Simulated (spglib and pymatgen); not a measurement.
Film: BPO4, I-4 (No. 82), a = b = 4.3438 Å, c = 6.6536 Å, α = β = γ = 90.00°.

Substrate: Cu, Fm-3m (No. 225), a = b = c = 3.5774 Å, α = β = γ = 90.00°; face (111).

Q: Find a small coincidence cell for low-index faces of BPO4 on Cu (111), and its misfit.

A: This is not unique; one that fits is lattice matching after Zur and McGill, cells up to 250 Å², about 3 % in length and 1 % in angle, strain as put on the film; geometry alone, chemistry at the interface ignored.

```csv
film face,film meshes,substrate meshes,area (Å²),side 1 (Å),side 2 (Å),angle (°),strain 1 (%),strain 2 (%)
(001),3,10,55.4,4.38,12.65,90.0,+0.9,-2.9
(100),3,16,88.7,4.38,20.24,90.0,+0.9,+1.4
(110),8,30,166.3,12.65,13.14,90.0,+2.9,-1.2
(101),9,29,160.7,4.38,36.74,86.6,+0.9,+2.6
```

Cu: Structure: Materials Project mp-30, relaxed with DFT.

Structure: Materials Project mp-3589, relaxed with DFT. By spglib and pymatgen, symprec 0.01 Å.
